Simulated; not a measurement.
## MgPa (CsCl-type structure)

Level of theory: DFT, PBEsol, scalar-relativistic, collinear spin; plane waves to 420 eV with PAW datasets, Γ-centred 8×8×8 mesh, 0.05 eV Gaussian smearing. The datasets are the program's generated set soft_2.

```cif
data_structure
_symmetry_space_group_name_H-M 'Pm-3m'
_symmetry_Int_Tables_number 221
_cell_length_a 3.6257
_cell_length_b 3.6257
_cell_length_c 3.6257
_cell_angle_alpha 90.000
_cell_angle_beta 90.000
_cell_angle_gamma 90.000
_cell_volume 47.66
loop_
_atom_site_label
_atom_site_type_symbol
_atom_site_symmetry_multiplicity
_atom_site_Wyckoff_symbol
_atom_site_fract_x
_atom_site_fract_y
_atom_site_fract_z
_atom_site_occupancy
Pa1 Pa 1 a 0.00000 0.00000 0.00000 1
Mg1 Mg 1 b 0.50000 0.50000 0.50000 1
```

The start was a prototype's sites filled with these elements, not a measured cell.

Magnetic state: non-magnetic, site spin moments none.

Q: Which orbitals carry the states at the Fermi level, and how many states are there?

A: Within 0.1 eV of it: Pa 5f 67 %, Pa 6d 27 % (shares among the projected shells; no valence p shell of Pa is among them). The density of states at the Fermi level is about 5.6 states/eV per cell, averaged over 0.3 eV.

Density of states (tetrahedra, averaged over 0.5 eV; states/eV per cell of 2 atoms; energy in eV from the Fermi level; projections on Löwdin-orthogonalised atomic orbitals, summed over sites):

```csv
E,total,Pa 5f up,Pa 5f down,Pa 6d up,Pa 6d down,Pa 7s
-6.10,0.0,0.0,0.0,0.0,0.0,0.0
-5.60,0.1,0.0,0.0,0.0,0.0,0.1
-5.10,0.2,0.0,0.0,0.0,0.0,0.1
-4.60,0.3,0.0,0.0,0.0,0.0,0.1
-4.10,0.4,0.0,0.0,0.0,0.0,0.2
-3.60,1.0,0.0,0.0,0.2,0.2,0.2
-3.10,1.9,0.0,0.0,0.6,0.6,0.2
-2.60,0.2,0.0,0.0,0.1,0.1,0.0
-2.10,1.0,0.0,0.0,0.3,0.3,0.1
-1.60,2.3,0.2,0.2,0.8,0.8,0.3
-1.10,2.1,0.2,0.2,0.8,0.8,0.1
-0.60,2.1,0.4,0.4,0.5,0.5,0.0
-0.10,4.2,1.4,1.4,0.6,0.6,0.2
0.40,11.8,5.3,5.3,0.5,0.5,0.1
0.90,8.3,3.7,3.7,0.4,0.4,0.0
1.40,4.4,1.6,1.6,0.5,0.5,0.0
1.90,2.8,0.5,0.5,0.7,0.7,0.1
2.40,2.5,0.3,0.3,0.7,0.7,0.2
```

With 23 valence electrons in the calculation's cell and no magnetic order, the bands, two electrons each, can't all be full or empty: band theory demands a metal. (Only strong correlation, outside this picture, could make a Mott insulator of it.)

Spin–orbit coupling, which matters for such heavy elements, is left out. The starting moments died out; a magnetic state reached from other starts isn't excluded.

The run behind this (2 atoms in its input, 2 SCF iterations) took 2.8 s (wall time) on 4 threads (processor not recorded). The program was a development build.
